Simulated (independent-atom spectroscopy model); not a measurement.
Model calculation of the specular X-ray reflectivity by Parratt recursion with Névot-Croce roughness and Henke factors; no beam divergence or background; θ is the grazing angle of incidence, not 2θ. Photon energy 8047.8 eV (λ = 1.5406 Å).

Task: A film of GaN lies on SiO₂ (density 2.2 g/cm³, roughness 0.75 nm). What thickness, density and surface roughness give this curve?

(θ (°), log₁₀ R): (0.100, -0.01), (0.150, -0.01), (0.200, -0.02), (0.250, -0.10), (0.300, -0.24), (0.350, -0.48), (0.400, -0.85), (0.450, -1.41), (0.500, -2.19), (0.550, -2.47), (0.600, -2.18), (0.650, -2.09), (0.700, -2.16), (0.750, -2.35), (0.800, -2.66), (0.850, -3.06), (0.900, -3.35), (0.950, -3.26), (1.000, -3.11), (1.050, -3.06), (1.100, -3.11), (1.150, -3.25), (1.200, -3.47), (1.250, -3.71), (1.300, -3.86), (1.350, -3.84), (1.400, -3.77), (1.450, -3.74), (1.500, -3.78), (1.550, -3.87), (1.600, -4.00), (1.650, -4.15), (1.700, -4.24), (1.750, -4.27), (1.800, -4.26), (1.850, -4.26), (1.900, -4.29), (1.950, -4.35), (2.000, -4.43), (2.050, -4.51), (2.100, -4.58), (2.150, -4.62), (2.200, -4.64), (2.250, -4.66), (2.300, -4.69), (2.350, -4.73), (2.400, -4.78), (2.450, -4.84), (2.500, -4.89), (2.550, -4.93), (2.600, -4.96), (2.650, -4.99), (2.700, -5.02), (2.750, -5.06), (2.800, -5.10), (2.850, -5.14), (2.900, -5.18), (2.950, -5.21), (3.000, -5.25), (3.050, -5.28)

Result: The curve was made with thickness 10.5 nm, density 5.53 g/cm³ and roughness 0.14 nm. In a fit the fringe spacing fixes the thickness, the fringe contrast, and the critical angle where the film's is the higher one, the density, and the decay at high angle the roughness. Three successive clear minima on this grid, from 0.55° to 1.3°, give λ/(2Δsin θ) ≈ 12 nm without a refraction correction.
